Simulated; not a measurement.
## LDA, PBE, PBEsol and r²SCAN on CdPd

```
Cd Pd
1.0
     3.02760    0.00000    0.00000
     0.00000    3.02760    0.00000
     0.00000    0.00000    3.63100
Cd Pd
1 1
Direct
  0.00000 0.00000 0.00000
  0.50000 0.50000 0.50000
```

Atoms are numbered in the order listed.

The geometry is COD entry 1524979, unchecked; take it as a test cell.

Spin polarisation is left out, and whether a magnetic state lies lower isn't shown here.

One fixed cell is solved with several functionals by PAW (frozen-core files), scalar-relativistically. A positive pressure means that the functional wants a larger cell.

The PAW files were made with PBE; their cores are remade for each functional.

Numerical set-up: a Γ-centred 11×11×9 k mesh, Fermi–Dirac smearing of 0.05 eV, cutoff 420 eV, no spin polarisation.

Cutoffs: PBE 420 eV, LDA 420 eV, PBEsol 420 eV, r²SCAN 500 eV.

| setting | P (GPa) | lowest level at Γ above −25 eV, from the valence-band top or, without a gap, the Fermi level (eV) |
| --- | --- | --- |
| PBE | 6.14 | -9.44 |
| LDA | -6.19 | -9.36 |
| PBEsol | ? | -9.35 |
| r²SCAN | 2.05 | ? |

(1) Fill in "lowest level at Γ above −25 eV, from the valence-band top or, without a gap, the Fermi level (eV)" for the row "r²SCAN".

(2) What belongs in the row "PBEsol", column "P (GPa)"?

## Answers

(1) -9.97.

(2) -1.38.

Time and hardware: 4 timed runs behind this (inputs of 2 atoms) took 8.7 to 19 s of wall time each, on one thread of Arm Neoverse V1. Launch command: `dft run input.yaml --threads 1 --pin off --max-ram 2048MiB --backend cpu --events-out ev --progress --plain --runs-dir out`. The hosts were shared with other jobs. The program was a development build.
